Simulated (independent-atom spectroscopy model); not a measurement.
## X-ray fluorescence of MnCo₂TeO₆

Material: MnCo₂TeO₆, density 5.5 g/cm³ (from a DFT-relaxed cell). Calculated with the Sherman equation for a thick sample under monochromatic light: primary fluorescence only, ideal detector. Only a fixed set of main lines is modelled (Kα, Kβ; from Sc Lℓ, Lη, Lα, Lβ1-4,6,15, Lγ1-3; from Gd Mα and Mβ, which are rough), and Siegbahn partners within 80 eV are merged at their weighted mean. Lines under 1 keV or 0.3 % are left out.

Conditions: 20.216 keV photons, incidence 60°, take-off 40° from the surface.

| energy (keV) | assignment | relative intensity | depth (μm) |
| --- | --- | --- | --- |
| 3.768 | Te Lα1,2 | 5.4 | 3.9 |
| 4.029 | Te Lβ1 | 3.7 | 4.6 |
| 4.101 | Te Lβ3,4 | 3.0 | 4.8 |
| 4.302 | Te Lβ2,15 | 1.0 | 5.4 |
| 4.572 | Te Lγ1 | 0.38 | 3.5 |
| 4.829 | Te Lγ2,3 | 0.41 | 3.2 |
| 5.895 | Mn Kα1,2 | 26.8 | 4.6 |
| 6.490 | Mn Kβ1,3 | 4.5 | 5.9 |
| 6.925 | Co Kα1,2 | 100.0 | 5.4 |
| 7.649 | Co Kβ1,3 | 17.2 | 6.8 |

The depth is the 1/e sampling depth of each line in this geometry.

No peak is listed for O: its lines are not excited, lie outside the range or fall under the cut.
